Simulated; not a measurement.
The computed numbers are results of PBEsol, scalar-relativistic (no spin polarisation) in a plane-wave PAW code at 600 eV, Γ-centred 6×6×6 mesh, 0.05 eV Gaussian smearing. The datasets are the program's generated set soft_2.

A compound X3Hg has these computed properties.

```yaml
Space_group: Pm-3m (No. 221)
Conventional_cell: a = 5.207 Å, b = 5.207 Å, c = 5.207 Å, α = 90.00°, β = 90.00°, γ = 90.00°
Volume: 35.29 Å³/atom
Band_gap: zero (metallic)
Density_of_states_at_the_Fermi_level: about 1 states/(eV·atom)
f_electrons_orthogonalised_atomic_orbitals: X 0.35
Formation_energy_from_the_elements_0_K_uncorrected: -0.13 eV/atom
Bulk_modulus_Birch–Murnaghan: 38 GPa
Pressure_derivative_B0′: 4.9
```

Sites: X on 3c, Hg on 1a.

Task: Which element is X?
A. Ac
B. Ra
C. Fr
D. Th

Result: A. X is Ac, so the compound is Ac3Hg.

The cell came from substitution into a structure type; no database entry of this phase was matched, which doesn't show that none exists.

These numbers lack spin–orbit coupling.

Cost: 5 of the runs behind this (PBEsol single point; inputs of 4 atoms) needed 13 to 43 s of wall time each (median 14 s), on 4 threads (processor not recorded). The program was a development build.
